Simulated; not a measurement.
LiCl, in the lowest among the structures calculated here: Fm-3m (No. 225), cF8, rock salt type; a = b = c = 5.0642 Å, α = β = γ = 90.00°; Cl 4a (0.000, 0.000, 0.000); Li 4b (0.500, 0.500, 0.500). All values below come from PBEsol (plane waves to 420 eV, PAW, scalar-relativistic). Element references, the lowest calculated here: Li (Fm-3m, not the ambient form), Cl (Cmce); gases are represented by their molecular solids.

Total energies (eV/atom, σ → 0; comparable only within this code, potentials and settings):

```json
[
 {"phase": "LiCl (Fm-3m)", "E (eV/atom)": "-633.741"},
 {"phase": "Li (Fm-3m)", "E (eV/atom)": "-203.001"},
 {"phase": "Cl (Cmce)", "E (eV/atom)": "-1060.812"}
]
```

Task: What is the formation energy of this Fm-3m form of LiCl from the elements?

Result: E_f = -633.741 − [1 × (-203.001) + 1 × (-1060.812)] / 2 = -1.83 eV/atom (-3.7 eV per formula unit).

Static energies, no anion corrections, no zero-point energy. Values are rounded to 0.01 eV/atom. The compounds carry no spin polarisation.
